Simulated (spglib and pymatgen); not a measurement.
Space group C2/m (No. 12); a = 9.367 Å, b = 3.420 Å, c = 7.801 Å, α = γ = 90.00°, β = 119.78°

```tsv
atom	site	symmetry	x	y	z
Ta	4i	m	0.1575	0.0000	0.1962
As	4i	m	0.1398	0.0000	0.5278
As	4i	m	0.4057	0.0000	0.1059
```

Task: Which reflections appear in the electron diffraction pattern down [110]?

Result: one of each Friedel pair, out to 0.72 1/Å (kinematic intensities, thin crystal, no double diffraction; above 0.5 % of the strongest):

```csv
hkl,g (1/Å),d (Å),I (%)
001,0.148,6.770,5.1
1 -1 0,0.317,3.152,11
1 -1 -1,0.323,3.095,5.7
1 -1 1,0.375,2.668,100
1 -1 -2,0.390,2.567,28
003,0.443,2.257,89
1 -1 2,0.473,2.113,44
1 -1 -3,0.493,2.029,27
1 -1 3,0.593,1.688,1.0
1 -1 -4,0.614,1.628,3.4
2 -2 -1,0.623,1.605,6.5
2 -2 0,0.634,1.576,1.6
2 -2 -2,0.646,1.547,4.9
2 -2 1,0.679,1.474,1.7
2 -2 -3,0.700,1.428,12
1 -1 4,0.722,1.384,21
```

The structure is the DFT-relaxed one (GGA, GGA+U or r2SCAN) of Materials Project entry mp-12561. Analysis: spglib and pymatgen, 0.01 Å.
